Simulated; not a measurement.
A generated cell, not matched to a known phase here, of Si5Ge: Imm2 (No. 44), oI12; a = 3.898 Å, b = 11.690 Å, c = 5.512 Å, α = 90.00°, β = 90.00°, γ = 90.00°; Ge 2a (0.000, 0.000, 0.500); Si 4d (0.500, 0.167, 0.000); Si 2b (0.000, 0.500, 0.258); Si 4d (0.000, 0.169, 0.246). Method: PBE (plane waves to 420 eV, PAW, scalar-relativistic). Element references, the lowest calculated here: Si (Fd-3m), Ge (Fd-3m).

Total energies (eV/atom, σ → 0; comparable only within this code, potentials and settings):

| phase | E (eV/atom) |
|---|---|
| Si5Ge (Imm2) | -1245.663 |
| Si (Fd-3m) | -635.810 |
| Ge (Fd-3m) | -4294.984 |

**Question.** What is the formation energy of this Imm2 form of Si5Ge from the elements?

**Answer.** E_f = -1245.663 − [5 × (-635.810) + 1 × (-4294.984)] / 6 = 0.01 eV/atom.

A lower structure of this composition may exist, and whether it forms at all is not checked here.

Static energies, no anion corrections, no zero-point energy. Values are rounded to 0.01 eV/atom. Not shown to be the ambient phase of their composition (a lower form may be missing, and a cell relaxed within its start's symmetry can be a saddle point): Si5Ge (Imm2). The compounds carry no spin polarisation.
